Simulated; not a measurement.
HfGe$_{2}$:
```cif
data_Ge8Hf4
_chemical_formula_sum 'Hf4 Ge8'
_space_group_name_H-M_alt 'Cmcm'
_space_group_IT_number 63
_space_group_name_Hall '-C 2c 2'
_cell_length_a 3.83364
_cell_length_b 14.96857
_cell_length_c 3.79392
_cell_angle_alpha 90.000
_cell_angle_beta 90.000
_cell_angle_gamma 90.000
loop_
_atom_site_label
_atom_site_type_symbol
_atom_site_symmetry_multiplicity
_atom_site_Wyckoff_symbol
_atom_site_fract_x
_atom_site_fract_y
_atom_site_fract_z
_atom_site_occupancy
Hf1 Hf 4 c 0.00000 0.10483 0.25000 1
Ge1 Ge 4 c 0.00000 0.25026 0.75000 1
Ge2 Ge 4 c 0.00000 0.43884 0.25000 1
```
(The calculation used a cell of 6 atoms; values per cell refer to that cell.)

Relaxed at zero pressure with PBE in a plane-wave PAW code.

**Question.** The volume is raised by 9 % and shape and atoms relax at that volume. What pressure results, and how do the axes share the change?

**Answer.** -7.9 GPa; a 2.7 %, b 3.8 %, c 2.2 %; the energy rises by 43 meV/atom.

**Question.** Give the new structure.

**Answer.** 
Space group Cmcm (No. 63); a = 3.936 Å, b = 15.541 Å, c = 3.879 Å, α = 90.00°, β = 90.00°, γ = 90.00°

```csv
atom,site,symmetry,x,y,z
Hf,4c,m2m,0.0000,0.1062,0.2500
Ge,4c,m2m,0.0000,0.2503,0.7500
Ge,4c,m2m,0.0000,0.4392,0.2500
```

The phase is kept; no other phase was compared at this pressure.

The workflow started from an entry of the Crystallography Open Database (COD). Whether it is the stable phase at ambient conditions was not checked. The PBE relaxation kept the symmetry of its start; whether a distortion lowers the energy is not shown. The run is not spin-polarised. Spin–orbit coupling is left out wherever it is not named.

Potentials: the later of the program's two PAW sets.
